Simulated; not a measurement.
The calculation used DFT PBE, scalar-relativistic, plane waves, PAW. Cutoff 420 eV, Γ-centred 6×6×4 mesh (14-atom cell), Gaussian smearing of 0.02 eV, no spin polarisation.

Energies over the elements count from the elements' standard structures at the same level (F₂ as a molecule), with no fitted energy shifts.

Problem. Find a candidate trigonal wide-gap insulator with formula WF₆, with a gap near 5.2 eV, a formation energy near −2.72 eV/atom and a density near 3.6 g/cm³, in a cell of 14 atoms.

Solution. WF₆, space group P-31c (No. 163). Around W lie 6 F at 1.85 Å; around F lies 1 W at 1.85 Å.

```
CELL_PARAMETERS angstrom
5.59638 0.00000 0.00000
-2.79819 4.84661 0.00000
0.00000 0.00000 10.05980
ATOMIC_POSITIONS crystal
W 0.33333 0.66667 0.25000
W 0.66667 0.33333 0.75000
F 0.33378 0.93767 0.35635
F 0.06233 0.66622 0.14365
F 0.60390 0.93767 0.14365
F 0.06233 0.39610 0.35635
F 0.60390 0.66622 0.35635
F 0.33378 0.39610 0.14365
F 0.93767 0.60390 0.64365
F 0.66622 0.60390 0.85635
F 0.39610 0.33378 0.64365
F 0.93767 0.33378 0.85635
F 0.66622 0.06233 0.64365
F 0.39610 0.06233 0.85635
```

The volume per atom is 19.5 Å³ and the density is 3.6 g/cm³. The formation energy is −2.723 eV/atom and the gap on the 6×6×4 mesh of the 14-atom cell is 5.17 eV.

The cell was found from a proposed guess, not taken from experiment. Other answers may fit too; this one was computed.

Weakly bound directions are ill-defined at this level, which has no dispersion term. Spin–orbit coupling, which can matter for W, is left out. Kohn–Sham gaps at this level usually fall short of measured ones. A later test with randomly moved atoms came back to the same energy, though modes that don't fit the test's cell weren't probed.

Cost: 3 of the runs behind this (PBE cell relaxation; inputs of 14 atoms) took 31 s to 3.6 min of wall time each, on one thread of Intel Xeon 6975P-C (Granite Rapids). Launch command: `dft run input.yaml --threads 1 --pin off --max-ram 2560MiB --backend cpu --events-out ev --progress --plain --runs-dir out`. The hosts were shared, so the times are rough. The program was a development build.
